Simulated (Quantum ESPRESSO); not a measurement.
```cif
data_Br3CdCs
_chemical_formula_sum 'Br3 Cd1 Cs1'
_space_group_name_H-M_alt 'P 1'
_space_group_IT_number 1
_cell_length_a 5.53007
_cell_length_b 5.53007
_cell_length_c 5.53007
_cell_angle_alpha 90.000
_cell_angle_beta 90.000
_cell_angle_gamma 90.000
loop_
_space_group_symop_operation_xyz
  'x, y, z'
loop_
_atom_site_label
_atom_site_type_symbol
_atom_site_fract_x
_atom_site_fract_y
_atom_site_fract_z
_atom_site_occupancy
Br1 Br 0.00000 0.50000 0.50000 1
Br2 Br 0.50000 0.00000 0.50000 1
Br3 Br 0.50000 0.50000 0.00000 1
Cd1 Cd 0.50000 0.50000 0.50000 1
Cs1 Cs 0.00000 0.00000 0.00000 1
```

The geometry is that of Materials Project entry mp-570231, symmetrised and not relaxed again.

Task: What does norm-conserving LDA (Quantum ESPRESSO, 102 Ry, scalar-relativistic) give for the electronic structure near the Fermi level?

Result: The LDA gap is indirect, 0.50 eV, from R to Γ; the smallest direct gap is 0.88 eV. Spin-orbit splittings are left out. The cell is held in this high symmetry; tilts and polar distortions were not searched.
